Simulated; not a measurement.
Nb:
```cif
data_Nb3
_chemical_formula_sum 'Nb3'
_space_group_name_H-M_alt 'P 1'
_space_group_IT_number 1
_cell_length_a 4.83287
_cell_length_b 4.83287
_cell_length_c 2.64634
_cell_angle_alpha 90.000
_cell_angle_beta 90.000
_cell_angle_gamma 120.000
loop_
_space_group_symop_operation_xyz
  'x, y, z'
loop_
_atom_site_label
_atom_site_type_symbol
_atom_site_fract_x
_atom_site_fract_y
_atom_site_fract_z
_atom_site_occupancy
Nb1 Nb 0.00000 0.00000 0.00000 1
Nb2 Nb 0.66667 0.33333 0.50000 1
Nb3 Nb 0.33333 0.66667 0.50000 1
```

Relaxed with PBEsol.

Decompose the optical modes at the zone centre into irreducible representations, and say which are infrared and Raman allowed.

Point group 6/mmm: Γ_opt = A2u + B1g + E1u + E2g. Infrared: A2u, E1u. Raman: E2g.

Assign frequencies (DFPT, the unnamed program at the PBEsol level (PAW)).

B1g 172i, A2u 79, E2g 188, E1u 198 cm⁻¹.

Subscripts of B labels follow the axes of the standard setting.

Space group P6/mmm. The start of the workflow was typed in or built on a structure type; neither database checked (COD, Materials Project) lists it. It is not the phase usual at ambient conditions (space group No. 229). Symmetry was held in the PBEsol relaxation. At this level the phase is dynamically unstable (imaginary phonons). No spin polarisation was allowed. As this level gives no gap, phonon frequencies hold no LO–TO term and depend on the k-mesh and smearing (Fermi–Dirac, 0.1 eV here).

Potentials: the earlier of the program's two PAW sets. The files were generated under PBE; for other functionals the program regenerates the frozen cores, and for LDA and PBEsol the local potential too.
